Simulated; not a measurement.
CaF₂ (fluorite, Fm-3m), a = 5.3255 Å, b = 5.3255 Å, c = 5.3255 Å, α = 90.00°, β = 90.00°, γ = 90.00°; the cell used has 3 atoms.

Relaxed with LDA.

Problem. Give the optical modes at the zone centre with their infrared and Raman activity from DFPT, DFT-LDA with PAW potentials.

Solution. Transverse frequencies, without the LO–TO term; a row sums one degenerate level.

```tsv
ω (cm⁻¹)	degeneracy	IR ((D/Å)²/amu)	Raman (Å⁴/amu)	activity	symmetry
278	3	20.10	0	IR	T1u
339	3	0.00	2.9	Raman	T2g
```

Problem. How high does the top mode go among those that the LO–TO term moves?

Solution. 487 cm⁻¹ for q along x.

Symmetry was held in the LDA relaxation; phonons on a q-mesh show no instability.

Potentials: the earlier of the program's two PAW sets. The files were generated under PBE; for other functionals the program regenerates the frozen cores, and for LDA and PBEsol the local potential too.
